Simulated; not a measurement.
### Question
MgSe (wurtzite, P6_3mc) is relaxed with DFT-HSE06 with PAW potentials. What lattice parameters of the conventional cell result?

### Answer
a = 4.230 Å, c = 6.811 Å.

### Question
Give the free coordinates with the occupied sites.

### Answer
In one choice of origin and axes:

```
atom  site  symmetry       x       y       z
----  ----  --------  ------  ------  ------
Mg      2b       3m.  0.6667  0.3333  0.0023
Se      2b       3m.  0.3333  0.6667  0.1229
```

### Question
Is it a metal or does it have a gap at this level?

### Answer
A gap of 3.61 eV, direct.

A made-up cell: these elements were put on the sites of a structure type; the Crystallography Open Database copy checked does not list it. COD files the formula under space group No. 225, so this cell is another polymorph or a model. Its standing as an ambient phase is unchecked. The HSE06 relaxation kept the symmetry of its start; whether a distortion lowers the energy is not shown. The hybrid was solved on a coarse mesh, the path and, where they were found, the r²SCAN edge points; its band edges are the extreme levels among these. Scalar-relativistic: spin–orbit coupling is off unless named, which matters more the heavier the elements.

Potentials: the later of the program's two PAW sets.
